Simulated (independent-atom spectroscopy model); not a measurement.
Angle-resolved photoemission from 1.8 nm Cr on Si

Simulated: angle-resolved photoelectron peak ratio of a uniform film on a substrate, with effective attenuation lengths from TPP-2M inelastic mean free paths (nominal band gaps) corrected for elastic scattering by the single-scattering albedo, Dirac-Hartree-Slater cross sections, magic-angle geometry in the dipole approximation. Angles are from the surface normal. Film Cr (6.7 g/cm³) on Si (2.33 g/cm³), photon energy 9251.7 eV, peaks Cr 1s (film) and Si 1s (substrate).

Attenuation lengths: 4.02 nm for the film peak in the film, 8.32 nm for the substrate peak in the film and 12.1 nm in the substrate.

The ratio is R = R∞·[1 − exp(−d/(L_f cos θ))]/exp(−d/(L_s cos θ)), with L_f and L_s the first two lengths and R∞ = 3.757 the ratio of the bulk signals, which holds the third.

```csv
emission angle (°),film/substrate ratio
0,1.68
10,1.71
20,1.79
30,1.95
40,2.21
45,2.39
50,2.64
55,2.97
```
